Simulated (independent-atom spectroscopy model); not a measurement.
Model calculation of the angle-resolved photoelectron peak ratio of a uniform film on a substrate, with effective attenuation lengths from TPP-2M inelastic mean free paths (nominal band gaps) corrected for elastic scattering by the single-scattering albedo, Dirac-Hartree-Slater cross sections, magic-angle geometry in the dipole approximation. Angles are from the surface normal. Film SnO₂ (6.88 g/cm³) on Al₂O₃ (3.95 g/cm³), photon energy 9251.7 eV, peaks Sn 2p3/2 (film) and Al 1s (substrate).

Attenuation lengths: 6.25 nm for the film peak in the film, 8.66 nm for the substrate peak in the film and 12.7 nm in the substrate.

Problem. The model is R = R∞·[1 − exp(−d/(L_f cos θ))]/exp(−d/(L_s cos θ)), with L_f and L_s the lengths of the film and substrate peaks in the film, and R∞ = 2.576 the ratio of the two bulk signals. How thick is the film?

```tsv
emission angle (°)	film/substrate ratio
0	22.0
10	22.8
20	25.6
30	31.5
40	44.3
45	56.6
50	77.6
55	118
```

Solution. d = 19 nm. At normal emission 1 − exp(−d/L_f) = 0.952 and exp(−d/L_s) = 0.111, which gives R ≈ 22.0.
